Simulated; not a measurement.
LiTaO$_{3}$ (R3c), relaxed with PBEsol (plane waves, PAW): a = b = 5.139 Å, c = 13.766 Å, α = β = 90.00°, γ = 120.00°.

| Item | Value |
|---|---|
| gap (eV) | 3.79 |
| ΔH_f (eV/atom) | -2.73 |
| B₀ by P(V) fit (GPa) | 122 |
| K_Hill (GPa) | 128 |
| G_Hill (GPa) | 89.7 |
| ε∞ | 5.10 |
| Θ_D (K) | 521 |

Question: The same phase is relaxed and computed with r²SCAN in the same code. What are the cell and these values now?

Answer: a = 5.136 Å, b = 5.136 Å, c = 13.796 Å, α = 90.00°, β = 90.00°, γ = 120.00°.

* **gap (eV)**: 4.36
* **ΔH_f (eV/atom)**: -2.93
* **B₀ by P(V) fit (GPa)**: 128
* **K_Hill (GPa)**: 134
* **G_Hill (GPa)**: 94.1
* **ε∞**: 4.63
* **Θ_D (K)**: 534

All cells were relaxed under the symmetry of their starts (and spin orders); stability against distortions was not tested throughout. Named crystals with no word on spin ran without spin polarisation. Scalar-relativistic: spin–orbit coupling is off unless named, which matters more the heavier the elements.

Potentials: the earlier of the program's two PAW sets. The files were generated under PBE; for other functionals the program regenerates the frozen cores, and for LDA and PBEsol the local potential too.

The program is a plane-wave DFT code.

Formation energies count from the lowest solids of the elements computed at the same level, not from gases.
